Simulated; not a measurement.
## Pressure against volume in ZnIn2O4

The structure comes from a proposed guess, relaxed at this level; another structure or a mixture of phases may lie lower.

The calculation used an electronic-structure code, DFT PBE, scalar-relativistic, plane waves, PAW. Plane waves to 420 eV, a 6×6×6 mesh through Γ for the 14-atom cell and 0.02 eV Gaussian smearing; no spin polarisation.

```cif
data_structure
_symmetry_space_group_name_H-M 'Fd-3m:1'
_symmetry_Int_Tables_number 227
_cell_length_a 9.0433
_cell_length_b 9.0433
_cell_length_c 9.0433
_cell_angle_alpha 90.000
_cell_angle_beta 90.000
_cell_angle_gamma 90.000
_cell_volume 739.56
loop_
_atom_site_label
_atom_site_type_symbol
_atom_site_symmetry_multiplicity
_atom_site_Wyckoff_symbol
_atom_site_fract_x
_atom_site_fract_y
_atom_site_fract_z
_atom_site_occupancy
Zn1 Zn 8 a 0.50000 0.00000 0.50000 1
In1 In 16 d 0.12500 0.62500 0.12500 1
O1 O 32 e 0.86890 0.13110 0.13110 1
```

The cell was set to several volumes, with shape and atoms relaxed at each where symmetry leaves them free. Pressure is positive in compression, and energies count from the lowest row.

```csv
row,V (Å³/atom),P (GPa),ΔE (meV/atom),gap on mesh (eV)
1,11.622,23.19,101.7,1.76
2,12.018,15.82,53.8,1.61
3,12.414,?,?,?
4,12.810,4.41,5.4,1.32
5,13.206,0.01,0.0,1.19
6,13.603,-3.69,4.7,1.06
7,13.999,-6.80,17.8,0.94
8,14.527,-10.19,46.0,0.78
```

Question: Find B = −V·ΔP/ΔV from rows 4 and 6 and from rows 1 and 2, and from the two its slope B′ and its value B0 at zero pressure.

Answer: Rows 4 and 6 give −(12.810 + 13.603)/2 × (-3.69 − (4.41))/(13.603 − 12.810) = 134.9 GPa at a mean pressure of 0.36 GPa. Rows 1 and 2 give −(11.622 + 12.018)/2 × (15.82 − (23.19))/(12.018 − 11.622) = 220.0 GPa at a mean pressure of 19.51 GPa. So B′ = (220.0 − 134.9)/(19.51 − (0.36)) = 4.44 and B0 = 134.9 − 4.44 × (0.36) = 133.3 GPa. A third-order Birch–Murnaghan fit to all the energies gives B0 = 134.0 GPa and B′ = 4.7.

Question: Estimate the pressure and energy of row 3.

Answer: From row 5, V0 = 13.206 × (1 + (0.01)/133.3) = 13.207 Å³/atom. Murnaghan's form P = (B0/B′)·[(V0/V)^B′ − 1] gives (133.3/4.44) × [(13.207/12.414)^4.44 − 1] = 9.50 GPa; the computed pressure is 9.63 GPa, so the estimate is off by -0.13 GPa. The work of compression from row 4, with the mean of the two pressures, gives ΔE = 5.4 + (9.50 + 4.41)/2 × (12.810 − 12.414)/160.2 × 1000 = 22.6 meV/atom (1 eV/Å³ = 160.2 GPa); the computed value is 22.5 meV/atom.

Question: Fit the gap against pressure through the other rows and estimate it at the computed pressure of row 3.

Answer: Over the 7 rows the mean pressure is 3.2500 GPa and the mean gap is 1.237 eV. The sums of products of deviations are S_xx = 897.3 and S_xy = 25.72, so the slope is 25.72/897.3 = 0.02866 (r = 0.99, rms misfit 0.04 eV). At 9.63 GPa the line gives 1.237 + (0.02866) × (9.63 − 3.2500) = 1.42 eV. The computed value is 1.46 eV, so the line is off by -0.04 eV, less than the largest miss among the fitted rows (0.07 eV).

Kohn–Sham gaps at this level usually fall short of measured ones. All volumes keep the k mesh of the relaxed cell. A later test with randomly moved atoms came back to the same energy, though modes that don't fit the test's cell weren't probed.

Wall-clock times with 14 atoms in the input, where recorded: PBE relaxation (7 runs), 30 to 43 s each; PBE cell relaxation (2 runs), 19 to 55 s each. They ran on one thread of Intel Xeon Platinum 8375C (Ice Lake). Launch command: `dft run input.yaml --threads 1 --pin off --max-ram 2560MiB --backend cpu --events-out ev --progress --plain --runs-dir out`. Each time covers all that its run computed. The hosts were shared with other jobs. The program was a development build.
